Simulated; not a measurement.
An input:

Input:
```yaml
crystal:
  lattice:
    - [5.4192544579, 0.0, 0.0]
    - [-2.7096272289, 4.6932120301, 0.0]
    - [0.0, 0.0, 4.3791189142]
  atoms:
    - { symbol: Sr, position: [0.0, 0.0, 0.0] }
    - { symbol: Pd, position: [0.6666666667, 0.3333333333, 0.0] }
    - { symbol: Pd, position: [0.3333333333, 0.6666666667, 0.0] }
    - { symbol: Pd, position: [0.5, 0.0, 0.5] }
    - { symbol: Pd, position: [0.5, 0.5, 0.5] }
    - { symbol: Pd, position: [0.0, 0.5, 0.5] }
kpoints:
  mp_grid: { grid: [9, 9, 9] }
hamiltonian:
  xc: r2scan
  pseudopotentials: { kind: paw }
scf:
  occupations: { method: gaussian, width: 0.1 }
relax:
  f_tol: 0.01
  max_steps: 60
  cell: { stress_tol: 0.015 }
output: { eigenvalues: true }
```

Question: How many symmetry operations and irreducible k-points will the run report?

Answer: 24 operations, 60 of 729 k-points.

Question: With a cutoff of 500 eV, how many plane waves at Γ?

Answer: 2811.

It took roughly 110 core-seconds on shared server cores.

Space group P6/mmm. The workflow started from a Materials Project entry (that database holds measured and hypothetical structures alike); the Crystallography Open Database files this formula in space group No. 191, but the cells were not matched. Whether it is the stable phase at ambient conditions was not checked. The r²SCAN relaxation kept the symmetry of its start; its stability against distortions is not shown here. The run is not spin-polarised.

Potentials: the later of the program's two PAW sets.

The program is a plane-wave DFT code.
